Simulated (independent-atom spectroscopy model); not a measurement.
## Ion backscattering of Yb₂Tl

Material: Yb₂Tl, density 9.789 g/cm³ (from a cell in the Crystallography Open Database). Calculated for a thin film: kinematic factor at the mean atomic weight, Rutherford cross section in the laboratory frame with L'Ecuyer screening, area = atoms × cross section. Energy loss, isotope splitting and nuclear resonances are left out, resolution is ideal, and atoms about as light as the ion give no peak.

Input settings:

```yaml
task: "rbs"
elements: ["Yb", "Tl"]
counts: [2, 1]
density: 9.789   # g/cm^3
ion: "He"
ion_energy: 2.0   # MeV
scattering_angle: 170   # deg
```

Conditions: 2 MeV ⁴He ions, scattering angle 170°.

```
energy (keV)  assignment  relative intensity  kinematic factor  cross section (b/sr)
        1825          Yb               100.0            0.9123                  6.35
        1850          Tl                66.8            0.9252                  8.48
```

Q: How do the shares of the listed intensity compare with the atomic fractions?

A: Yb: 60.0 % of the intensity, 66.7 % of the atoms; Tl: 40.0 % of the intensity, 33.3 % of the atoms. The Rutherford cross section grows roughly as Z².
